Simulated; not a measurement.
CsBr (CsCl type), relaxed and computed with several functionals (plane waves, PAW). Much of their spread follows the volume that each gives.

```json
[
 {"functional": "r²SCAN", "V (Å³/atom)": "40.41", "B₀ by P(V) fit (GPa)": "15.4"},
 {"functional": "HSE06", "V (Å³/atom)": "41.37", "B₀ by P(V) fit (GPa)": "13.1"},
 {"functional": "PBE", "V (Å³/atom)": "42.29", "B₀ by P(V) fit (GPa)": "12.2"},
 {"functional": "LDA", "V (Å³/atom)": "35.47", "B₀ by P(V) fit (GPa)": "?"},
 {"functional": "PBEsol", "V (Å³/atom)": "38.17", "B₀ by P(V) fit (GPa)": "15.8"}
]
```

Fit a straight line to ln B₀ against ln V and predict the withheld value.

Least squares on the 4 shown rows: ln B₀ = -2.53 × ln V + (12.008), with a scatter of 5 %. For LDA this gives 19.7. The run itself gave 21.1, which is off the line by somewhat more than the scatter; LDA's volume lies outside the range of the fitted rows.

All cells were relaxed under the symmetry of their starts (and spin orders); stability against distortions was not tested throughout. Scalar-relativistic: spin–orbit coupling is off unless named, which matters more the heavier the elements.

Potentials: the later of the program's two PAW sets.

The program is a plane-wave DFT code.
